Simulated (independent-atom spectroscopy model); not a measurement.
# X-ray reflectivity of ZrN / AlAs / Co / Fe / Si

Simulated: specular X-ray reflectivity by Parratt recursion with Névot-Croce roughness and Henke factors; no beam divergence or background; θ is the grazing angle of incidence, not 2θ. Photon energy 6930.3 eV; layers from the top.

```tsv
layer	density (g/cm³)	thickness (nm)	roughness of its top (nm)
ZrN	6.47	1.8	0.6
AlAs	3.27	1.97	0.51
Co	7.74	39.5	0.66
Fe	7.12	21.6	0.76
Si	2.33	substrate	0.43
```

```
θ (°)  log₁₀ R
 0.07    -0.01
 0.09    -0.01
 0.11    -0.01
 0.13    -0.02
 0.15    -0.02
 0.17    -0.02
 0.19    -0.02
 0.21    -0.03
 0.23    -0.03
 0.25    -0.03
 0.27    -0.04
 0.29    -0.04
 0.31    -0.05
 0.33    -0.05
 0.35    -0.06
 0.37    -0.07
 0.39    -0.09
 0.41    -0.12
 0.43    -0.25
 0.45    -1.14
 0.47    -0.77
 0.49    -2.46
 0.51    -1.32
 0.53    -2.56
 0.55    -1.84
 0.57    -2.42
 0.59    -2.21
 0.61    -2.01
 0.63    -2.48
 0.65    -2.17
 0.67    -2.46
 0.69    -3.34
 0.71    -2.35
 0.73    -2.71
 0.75    -3.08
 0.77    -2.18
 0.79    -2.28
 0.81    -3.84
 0.83    -2.39
 0.85    -2.13
 0.87    -2.54
 0.89    -2.91
 0.91    -2.31
 0.93    -2.38
 0.95    -2.92
 0.97    -2.47
 0.99    -2.25
 1.01    -2.56
 1.03    -3.04
 1.05    -2.44
 1.07    -2.34
 1.09    -2.71
 1.11    -2.88
 1.13    -2.51
 1.15    -2.56
 1.17    -2.97
 1.19    -2.77
 1.21    -2.52
 1.23    -2.70
 1.25    -3.20
```

The reflectivity stays below one half from 0.45° on. Away from its ends the grid shows 13 minima deeper than 0.02 in log₁₀ R, and log₁₀ R is -3.2 at 1.25°. Above the critical angle this step would barely resolve the fastest fringes.
